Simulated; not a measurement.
Data:

LiBr:
Space group Fm-3m (No. 225); a = 5.474 Å, b = 5.474 Å, c = 5.474 Å, α = 90.00°, β = 90.00°, γ = 90.00°

| atom | site | symmetry | x | y | z |
|---|---|---|---|---|---|
| Li | 4a | m-3m | 0.0000 | 0.0000 | 0.0000 |
| Br | 4b | m-3m | 0.5000 | 0.5000 | 0.5000 |
(The calculation used a cell of 2 atoms; values per cell refer to that cell.)

This is the HSE06-relaxed structure.

All from plane-wave PAW HSE06, unless another level is named. Give the band gap.

6.22 eV (smallest direct gap 6.23 eV).

And the gap with spin–orbit coupling?

6.04 eV (at the special points and the edges found without it).

Give the conduction-band minimum.

at Γ.

And the valence-band maximum?

without spin–orbit coupling, on the K–Γ line, 81 % of the way from K, only about 4 meV above Γ. With spin–orbit coupling, Γ is the highest of the points computed.

Symmetry was held in the HSE06 relaxation. The hybrid was solved on a coarse mesh, the path and, where they were found, the r²SCAN edge points; its band edges are the extreme levels among these. Spin–orbit coupling is left out wherever it is not named.

Potentials: the later of the program's two PAW sets.
